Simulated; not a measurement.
BeO (wurtzite, P6_3mc) under volume change, PBEsol (plane waves, PAW), shape and atoms relaxed at each volume.

```csv
V (Å³/atom),E − E(relaxed) (meV/atom),P (GPa),gap on the k-mesh (eV)
6.247,43.8,24.46,8.53
6.453,18.5,15.11,8.17
6.659,4.4,7.02,7.83
6.865,0.0,0.01,7.51
7.071,4.0,-6.08,7.21
7.277,15.3,-11.37,6.92
7.482,32.9,-15.96,6.65
```

Task: What does a third-order Birch–Murnaghan fit give for V₀, B₀ and B′?

Result: V₀ = 6.86 Å³/atom, B₀ = 218 GPa, B′ = 3.7.

Task: How does the gap respond to pressure near equilibrium?

Result: dE_g/d ln V ≈ -10.4 eV, so dE_g/dP = −(dE_g/d ln V)/B₀ ≈ 48 meV/GPa (for the gap sampled on this mesh).

The PBEsol relaxation kept the symmetry of its start; phonons on a q-mesh show no instability.

Potentials: the earlier of the program's two PAW sets. The files were generated under PBE; for other functionals the program regenerates the frozen cores, and for LDA and PBEsol the local potential too.
